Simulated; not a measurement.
A starting guess for Ge:

```xyz
2
Lattice="0.0000 2.8300 2.8300 2.8300 0.0000 2.8300 2.8300 2.8300 0.0000" Properties=species:S:1:pos:R:3 pbc="T T T"
Ge     2.8300     2.8300     2.8300
Ge     4.2450     4.2450     4.2450
```

Question: What pressure does DFT-PBEsol with PAW potentials find here?

Answer: 0.6 GPa.

Question: Cell and atoms are relaxed under the start's symmetry. What changes?

Answer: The volume grows by 0.9 % and the energy changes by 0 meV/atom; space group Fd-3m. Structure at the end of this first relaxation, on a coarse k-mesh:
```xyz
2
Lattice="0.0000 2.8383 2.8383 2.8383 0.0000 2.8383 2.8383 2.8383 0.0000" Properties=species:S:1:pos:R:3 pbc="T T T"
Ge     2.8383     2.8383     2.8383
Ge     4.2574     4.2574     4.2574
```

The PBEsol relaxation kept the symmetry of its start.

Potentials: the later of the program's two PAW sets.
